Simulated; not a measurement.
Unnamed-code input:

Unnamed-code input:
```yaml
crystal:
  lattice:
    - [-2.8360276022, 2.8360276022, 5.6309745723]
    - [2.8360276022, -2.8360276022, 5.6309745723]
    - [2.8360276022, 2.8360276022, -5.6309745723]
  atoms:
    - { symbol: Ga, position: [0.25, 0.75, 0.5] }
    - { symbol: Ga, position: [0.5, 0.5, 0.0] }
    - { symbol: Cu, position: [0.75, 0.25, 0.5] }
    - { symbol: Cu, position: [0.0, 0.0, 0.0] }
    - { symbol: Se, position: [0.1187886919, 0.125, 0.4937886919] }
    - { symbol: Se, position: [0.875, 0.3687886919, 0.9937886919] }
    - { symbol: Se, position: [0.6312113081, 0.625, 0.5062113081] }
    - { symbol: Se, position: [0.375, 0.8812113081, 0.0062113081] }
kpoints:
  mp_grid: { grid: [10, 10, 10] }
basis: { xc_grid: 2 }
hamiltonian:
  xc: pbe
  pseudopotentials: { kind: paw }
scf:
  occupations: { method: gaussian, width: 0.05 }
relax:
  f_tol: 0.01
  max_steps: 60
  cell: { stress_tol: 0.008 }
output: { eigenvalues: true }
```

Output (shortened):

```
Relaxation: its limit of steps is 60 (relax.max_steps)
Pseudopotentials: kind: paw
Pseudopotential: Ga, paw, valence charge 13
Pseudopotential: Cu, paw, valence charge 19
Pseudopotential: Se, paw, valence charge 16
Functional definition: PBE
Crystal: 8 atoms, lattice volume = 181.161 Å³
Basis set: ecut = 420 eV, 3547 PW (Γ), exchange–correlation on 96×96×96 points (8 copies of the dense FFT grid, shifted against one another)
Bands: 77, of which v1, the nominal top of the filled ones, is band 64 counted from 1 (63 counted from 0)
Symmetry: 8 space group operations
Space group: I-42d (ITA 122), of the structure as read, at distance tolerance 5.7e-5 Å
k-points: 102 of 1000 (time reversal used)
Initial wavefunctions: pseudopotential atomic-orbital guess
Eigensolver: davidson
Functional: x = pbe(κ = 0.804, μ = 0.2195149727645171), c = pbe(β = 0.06672455060314922)
all-band conjugate gradients solve this SCF's bands
SCF 1 converged in 7 iterations: F = -42696.529890 eV  dr2 = 4.37e-8
relax step   1: F+E_penalty+E_count = -42696.52988982 eV  Δ(F+E_penalty+E_count) = +0.000e0 eV  max|allowed force component| = 7.057e-4 eV/Å  Δτ_max = 0.0000 Å  P = -0.009 GPa  Ω = 181.161 Å³  (7 SCF iters, dr2 threshold 1.00e-7 eV, accepted)
density extrapolation: transplant  |δρ|_rms = 3.436e-2 e/Å³  SAD shift = 4.253e-4 e/Å³
Crystal: 8 atoms, lattice volume = 181.140 Å³
Initial density: handed on by an earlier stage of this run
Initial wavefunctions: those handed on with the density
SCF 2 converged in 6 iterations: F = -42696.529895 eV  dr2 = 9.91e-11
relax step   2: F+E_penalty+E_count = -42696.52989540 eV  Δ(F+E_penalty+E_count) = -5.580e-6 eV  max|allowed force component| = 4.023e-5 eV/Å  Δτ_max = 0.0001 Å  P = -0.002 GPa  Ω = 181.140 Å³  energy of the carried Pulay correction = +4.725e-6 eV  (6 SCF …
Crystal: 8 atoms, lattice volume = 181.140 Å³
Initial wavefunctions: pseudopotential atomic-orbital guess (no wavefunctions were taken with the density)
SCF 3 converged in 7 iterations: F = -42696.529892 eV  dr2 = 9.35e-13
relax step   3: F+E_penalty+E_count = -42696.52989218 eV  Δ(F+E_penalty+E_count) = +3.214e-6 eV  max|allowed force component| = 4.240e-5 eV/Å  Δτ_max = 0.0000 Å  P = -0.002 GPa  Ω = 181.140 Å³  stress off target by 1.76e-3 GPa  SCF on the basis re-selected at …
SCF converged after 7 iterations
Stability not checked: this state was not tested for a lower state beside it, because too few of the mixer's solves of this state at the end of the SCF gave a …
Free energy (F): -42696.529892 eV
Harris-Foulkes:  -42696.529892 eV  (|F-HF|=0.00e0)
Internal energy: -42696.529797 eV  (E = F + TS)
E sigma→0 (E₀):  -42696.529844 eV
Entropy (-TS):   -0.000096 eV (-0.012 meV/atom)
Fermi energy:    8.284248 eV
--- Per-component energies (eV) ---
  E_band       = -2678.679848
  E_kinetic    = 1303.368590
  E_local      = -25276.330377  (includes V_loc(G=0)·N_el)
  E_nonlocal   = -732.571095
  E_hartree    = 11822.958152
  E_xc         = -729.871256
  E_vxc        = -734.269484  (∫ρ·V_xc dr)
  E_paw        = -14967.662730  (= ΣΔE_a)
  E_vpaw       = -884.791906  (= ΣTr[D̂ρ^β])
  E_aug_tail   = -0.001883  (compensation charges beyond the density's cutoff)
  E_ewald      = -14116.419197
  E_smearing   = -0.000096  (= −TS)
  E_closure    = 0.000000  (closes the sum)
  Σ components = -42696.529892   (vs F -42696.529892, Δ=0.00e0)
--- Forces (eV/Å), atoms counted from 1 ---
  atom   1  Ga     0.00000000     0.00000000     0.00000000
  atom   2  Ga     0.00000000     0.00000000     0.00000000
  atom   3  Cu     0.00000000     0.00000000     0.00000000
  atom   4  Cu     0.00000000     0.00000000     0.00000000
  atom   5  Se     0.00000000    -0.00004240     0.00000000
  atom   6  Se    -0.00004240     0.00000000     0.00000000
  atom   7  Se     0.00000000     0.00004240     0.00000000
  atom   8  Se     0.00004240     0.00000000     0.00000000
  max |Σ_I F_I| component: 8.50e-17 eV/Å
--- Stress (GPa, compression-positive) ---
       -0.001763       0.000000       0.000000
        0.000000      -0.001763       0.000000
        0.000000       0.000000      -0.001479
  P = ⅓ Tr σ = -0.0017 GPa (-0.017 kbar)
  The stress holds the Pulay correction. Without it, at fixed plane waves, as pw.x and ABINIT print it: P = -0.0381 GPa
  The stress includes an estimate of the error left by incomplete SCF convergence (largest component  0.0000 GPa; it does not cover the PAW one-centre terms).
--- Band table (eV; the first three rows and the last of 102) ---
  k-point 0: bands = ["-103.3808", "-103.3808", "-60.7956", "-60.7955", "-60.7730", "-60.7730", "-60.7730", "-60.7730", "-39.7292", "-39.7291", "-39.7291", "-39.7291", "-39.7268", "-39.7267", "-39.7265", "-39.7265", "-39.6708", "-39.6707", "-39.6707", …
  k-point 1: bands = ["-103.3808", "-103.3808", "-60.7956", "-60.7955", "-60.7730", "-60.7730", "-60.7730", "-60.7730", "-39.7292", "-39.7291", "-39.7291", "-39.7291", "-39.7268", "-39.7267", "-39.7265", "-39.7265", "-39.6708", "-39.6707", "-39.6707", …
  k-point 2: bands = ["-103.3808", "-103.3808", "-60.7956", "-60.7955", "-60.7730", "-60.7730", "-60.7730", "-60.7730", "-39.7292", "-39.7292", "-39.7291", "-39.7291", "-39.7268", "-39.7267", "-39.7266", "-39.7266", "-39.6708", "-39.6707", "-39.6707", …
  k-point 101: bands = ["-103.3808", "-103.3808", "-60.7955", "-60.7955", "-60.7730", "-60.7730", "-60.7730", "-60.7730", "-39.7291", "-39.7291", "-39.7291", "-39.7291", "-39.7268", "-39.7268", "-39.7265", "-39.7265", "-39.6708", "-39.6708", "-39.6707", …
  band table: 77 of 77 bands, residual norms ≤ 1.0e-3 eV
--- Relaxed structure (2 steps of the walk, 2 accepted, 1 SCFs on fresh bases) ---
  F+E_penalty+E_count = -42696.52989218 eV   max|allowed force component| = 4.240e-5 eV/Å   (the final SCF, on the basis selected at the relaxed cell)
to start a new deck from the relaxed geometry:
  cell:  # Å, volume = 181.1401 Å³
    - [-2.83586559276313, 2.83586559276313, 5.6309726927870445]
    - [2.83586559276313, -2.83586559276313, 5.6309726927870445]
    - [2.83586559276313, 2.83586559276313, -5.6309726927870445]
  atoms:
    - { symbol: Ga, position: [0.24999999999999997, 0.75, 0.49999999999999994] }
    - { symbol: Ga, position: [0.5, 0.5, 0.0] }
    - { symbol: Cu, position: [0.75, 0.24999999999999997, 0.49999999999999994] }
    - { symbol: Cu, position: [0.0, 0.0, 0.0] }
    - { symbol: Se, position: [0.11880062772165634, 0.12499999999999994, 0.49380062772165634] }
    - { symbol: Se, position: [0.8749999999999998, 0.3688006277216564, 0.9938006277216561] }
    - { symbol: Se, position: [0.6311993722783436, 0.625, 0.5061993722783436] }
    - { symbol: Se, position: [0.375, 0.8811993722783436, 0.006199372278343579] }
```

Cost: about 8 core-minutes (a rough figure) on shared cores.

The PBE relaxation kept the symmetry of its start. The run is not spin-polarised. Spin–orbit coupling is left out wherever it is not named.

Potentials: the later of the program's two PAW sets.

The unnamed code is a plane-wave DFT program.
